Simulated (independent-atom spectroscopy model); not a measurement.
# RbCaH₃: microprobe k-ratios

Material: RbCaH₃, density 2.271 g/cm³ (from a cell in the Crystallography Open Database). Simulated microprobe data: single-scattering Monte Carlo (8000 tracks, Dirac elastic cross sections, Joy-Luo stopping), k-ratios against notional pure-element standards, absorption on the way out, no fluorescence or Coster-Kronig feeding. H to Be give no line.

Input settings:

```yaml
task: "epma"
elements: ["Rb", "Ca", "H"]
counts: [1, 1, 3]
density: 2.271   # g/cm^3
beam_energy: 20.0   # keV
take_off_angle: 40   # deg
```

Beam 20 keV at normal incidence, take-off angle 40°.

```csv
line,mass share (%),k-ratio,k / mass fraction,escaping fraction,mean depth (nm)
Rb Lα,66.5,0.591,0.89,0.68,1200
Ca Kα,31.2,0.284,0.91,0.80,1100
```

Run: 0.99 s of CPU time on 1 thread of Intel(R) Xeon(R) Processor @ 2.60GHz (shared host), peak memory 0.87 GiB. The time includes the standards where they had not yet been cached.
